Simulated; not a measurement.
# AcNiGe (BaPtSb-type structure)

The computed numbers are results of PBEsol, scalar-relativistic (collinear spin) in a plane-wave PAW code at 600 eV, 8×8×8 k-mesh, Gaussian smearing of 0.05 eV; PAW files: the program's generated set soft_2.

```
Ac Ni Ge
1.0
     4.14503    0.00000    0.00000
    -2.07252    3.58970    0.00000
     0.00000    0.00000    4.47547
Ac Ni Ge
1 1 1
Cartesian
  0.0000 0.0000 0.0000
  2.0725 1.1966 2.2377
  0.0000 2.3931 2.2377
```

The structure was built from a prototype; whether the compound forms in it isn't claimed.

Magnetic state: non-magnetic, site spin moments none.

The cell has space group P-6m2 (read at 0.01 Å). In it the stress is -0.13, -0.13, -0.07, 0.00, 0.00, 0.00 GPa and the largest force component 0.000 eV/Å. Each change below starts from this cell, without further relaxation. Stress is in GPa, positive in compression, in the order xx, yy, zz, yz, xz, xy; energies are counted from the cell above and are free energies with the smearing's entropy, which match forces and stress in a metal.

**Question.** What stress follows from an engineering strain of 2 % in zz, atoms carried along?

**Answer.** -1.11, -1.11, -2.71, 0.00, 0.00, 0.00 GPa; the energy changes by 11.4 meV per cell.
The change of the stress over the strain gives a clamped-atom stiffness of about 132 GPa for this component, a secant value that lies under the elastic constant in tension and over it in compression, by several per cent for each per cent of strain.
In a harmonic crystal the energy would rise by V(½Cε² − σ₀ε), with σ₀ the stress of the unstrained cell, = 11.5 meV, which matches.

These numbers lack spin–orbit coupling. The starting moments died out; a magnetic state reached from other starts isn't excluded.

Run time: one of the runs behind this, the PBEsol single point (3 atoms in its input), took 8 s (wall time) on 4 threads of Intel Xeon 6975P-C (Granite Rapids), with a peak memory of 0.84 GiB. Launch command: `dft run input.yaml --threads 4 --pin off --max-ram 4096MiB --backend cpu --events-out ev --progress --plain --runs-dir out`. The host was shared with other jobs. The program was a development build.
